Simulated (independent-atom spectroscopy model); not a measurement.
X-ray reflectivity of InSb / AlN / La / Sc / SiC

Calculated: specular X-ray reflectivity by Parratt recursion with Névot-Croce roughness and Henke factors; no beam divergence or background; θ is the grazing angle of incidence, not 2θ. Photon energy 8047.8 eV; layers from the top.

| layer | density (g/cm³) | thickness (nm) | roughness of its top (nm) |
| --- | --- | --- | --- |
| InSb | 5.16 | 3.32 | 0.6 |
| AlN | 3.08 | 18.3 | 0.56 |
| La | 5.86 | 2.03 | 0.68 |
| Sc | 2.92 | 5.68 | 0.11 |
| SiC | 3.21 | substrate | 0.76 |

```
θ (°)  log₁₀ R
 0.08    -0.02
 0.11    -0.03
 0.14    -0.04
 0.17    -0.06
  0.2    -0.07
 0.23    -0.10
 0.26    -0.32
 0.29    -0.97
 0.32    -1.26
 0.35    -0.97
 0.38    -1.12
 0.41    -1.70
 0.44    -2.32
 0.47    -1.65
  0.5    -1.48
 0.53    -1.60
 0.56    -2.01
 0.59    -2.79
 0.62    -2.53
 0.65    -2.13
 0.68    -2.04
 0.71    -2.15
 0.74    -2.47
 0.77    -3.08
  0.8    -3.36
 0.83    -2.82
 0.86    -2.58
 0.89    -2.58
 0.92    -2.78
 0.95    -3.29
 0.98    -4.89
 1.01    -3.56
 1.04    -3.11
 1.07    -3.02
  1.1    -3.18
 1.13    -3.61
 1.16    -4.78
 1.19    -4.21
 1.22    -3.68
 1.25    -3.57
 1.28    -3.70
 1.31    -4.11
 1.34    -4.96
 1.37    -4.62
  1.4    -4.16
 1.43    -4.05
 1.46    -4.18
 1.49    -4.60
 1.52    -5.55
 1.55    -4.89
```

The reflectivity stays below one half from 0.26° on. Away from its ends the grid shows 8 minima deeper than 0.02 in log₁₀ R, and log₁₀ R is -4.9 at 1.55°.
